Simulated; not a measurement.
TiN:
```
CELL_PARAMETERS angstrom
      0.00000     2.12329     2.12329
      2.12329     0.00000     2.12329
      2.12329     2.12329     0.00000
ATOMIC_POSITIONS crystal
  Ti 0.50000 0.50000 0.50000
  N  0.00000 0.00000 0.00000
```

This is the PBE-relaxed structure.

All from PBE (plane waves, PAW), unless another level is named. Predict the electronic character.

metallic (no gap).

Next, the density of states at the Fermi level?

0.42 states/eV per atom (mean over ±0.08 eV).

What about the formation energy from the elements (no fitted shifts)?

-1.70 eV/atom.

Space group Fm-3m (rock salt). Symmetry was held in the PBE relaxation. The run is not spin-polarised. With an odd number of electrons in the cell and no spin polarisation, the count alone makes it a metal. The references are the lowest solids computed at this level, not always the standard phases (solids in place of the gases).

Potentials: the later of the program's two PAW sets.
